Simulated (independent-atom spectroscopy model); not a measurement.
# Be₂Fe: microprobe k-ratios

Material: Be₂Fe, density 4.626 g/cm³ (from a cell in the Crystallography Open Database). Simulated microprobe data: single-scattering Monte Carlo (8000 tracks, Dirac elastic cross sections, Joy-Luo stopping), k-ratios against notional pure-element standards, absorption on the way out, no fluorescence or Coster-Kronig feeding. H to Be give no line.

Input settings:

```yaml
task: "epma"
elements: ["Be", "Fe"]
counts: [2, 1]
density: 4.626   # g/cm^3
beam_energy: 20.0   # keV
take_off_angle: 40   # deg
```

Beam 20 keV at normal incidence, take-off angle 40°.

| line | mass share (%) | k-ratio | k / mass fraction | escaping fraction | mean depth (nm) |
| --- | --- | --- | --- | --- | --- |
| Fe Kα | 75.6 | 0.719 | 0.95 | 0.98 | 520 |

Run: 0.64 s of CPU time on 1 thread of Intel(R) Xeon(R) Processor @ 2.60GHz (shared host), peak memory 0.87 GiB. The time includes the standards where they had not yet been cached.
